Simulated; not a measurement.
## Property card for B$_{6}$P

B₆P:
```
CELL_PARAMETERS angstrom
      2.98983     1.72618     3.94324
     -2.98983     1.72618     3.94324
      0.00000    -3.45236     3.94324
ATOMIC_POSITIONS crystal
  B  0.18390 0.71751 0.18390
  B  0.81610 0.28249 0.81610
  B  0.18390 0.18390 0.71751
  B  0.81610 0.81610 0.28249
  B  0.71751 0.18390 0.18390
  B  0.28249 0.81610 0.81610
  B  0.01277 0.32656 0.01277
  B  0.98723 0.67344 0.98723
  B  0.01277 0.01277 0.32656
  B  0.98723 0.98723 0.67344
  B  0.32656 0.01277 0.01277
  B  0.67344 0.98723 0.98723
  P  0.40515 0.40515 0.40515
  P  0.59485 0.59485 0.59485
```

Space group R-3m (No. 166); conventional cell a = 5.9797 Å, b = 5.9797 Å, c = 11.8297 Å, α = 90.00°, β = 90.00°, γ = 120.00°.

Method: the unnamed program at the r²SCAN level (PAW). Geometry: relaxed at this level of theory. Other levels are named where they apply.

**Cell and energy**

- Volume per atom = 8.72 Å³
- Density = 2.61 g/cm³
- Formation energy from the elements (no fitted shifts) = -0.33 eV/atom

**Electronic structure**

- Band gap = 2.67 eV (indirect)
- Valence-band maximum = at T
- Conduction-band minimum = at L (3 equivalent valleys)
- Smallest direct gap on the standard path = 2.74 eV
- Electron effective mass = 0.19, 0.52, 1.0 mₑ (principal values)
- Hole effective mass = 0.32, 1.0, 1.0 mₑ (principal values)
- HSE06 gap on the r²SCAN cell = 3.22 eV

**Mechanics**

* **Bulk modulus (Birch–Murnaghan fit)**: 206 GPa
* **Pressure derivative B′**: 3.7

**Charges**

Bader charges: B +0.13, P -0.79 e

The workflow started from a Materials Project entry (that database holds measured and hypothetical structures alike); the Crystallography Open Database copy checked does not list it. Its standing as an ambient phase is unchecked. The r²SCAN relaxation kept the symmetry of its start; its stability against distortions is not shown here. The references are the lowest solids computed at this level, not always the standard phases.

Potentials: the later of the program's two PAW sets.
